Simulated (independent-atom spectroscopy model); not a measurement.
## X-ray reflectivity of CoSi₂ / CaF₂ / WO₃ / InP

Calculated: specular X-ray reflectivity by Parratt recursion with Névot-Croce roughness and Henke factors; no beam divergence or background; θ is the grazing angle of incidence, not 2θ. Photon energy 8047.8 eV; layers from the top.

| layer | density (g/cm³) | thickness (nm) | roughness of its top (nm) |
| --- | --- | --- | --- |
| CoSi₂ | 4.33 | 4.25 | 0.53 |
| CaF₂ | 3.12 | 15.5 | 0.49 |
| WO₃ | 6.21 | 2.29 | 0.58 |
| InP | 4.81 | substrate | 0.72 |

(θ (°), log₁₀ R): (0.090, -0.02), (0.130, -0.03), (0.170, -0.05), (0.210, -0.07), (0.250, -0.13), (0.290, -1.35), (0.330, -0.74), (0.370, -1.05), (0.410, -1.78), (0.450, -2.01), (0.490, -1.65), (0.530, -1.67), (0.570, -1.98), (0.610, -2.63), (0.650, -2.74), (0.690, -2.38), (0.730, -2.34), (0.770, -2.60), (0.810, -3.25), (0.850, -3.78), (0.890, -3.16), (0.930, -3.03), (0.970, -3.23), (1.010, -3.87), (1.050, -4.91), (1.090, -3.82), (1.130, -3.61), (1.170, -3.76), (1.210, -4.32), (1.250, -4.94), (1.290, -4.19), (1.330, -3.94), (1.370, -3.99), (1.410, -4.29), (1.450, -4.72), (1.490, -4.61), (1.530, -4.35), (1.570, -4.29), (1.610, -4.43), (1.650, -4.73), (1.690, -5.04), (1.730, -4.99), (1.770, -4.85), (1.810, -4.86), (1.850, -5.04), (1.890, -5.42), (1.930, -5.82), (1.970, -5.68), (2.010, -5.51), (2.050, -5.56), (2.090, -5.88), (2.130, -6.49), (2.170, -6.35), (2.210, -5.95), (2.250, -5.86), (2.290, -6.02), (2.330, -6.40), (2.370, -6.52), (2.410, -6.20), (2.450, -6.04)

The reflectivity stays below one half from 0.29° on. Away from its ends the grid shows 11 minima deeper than 0.02 in log₁₀ R, and log₁₀ R is -6.0 at 2.45°.
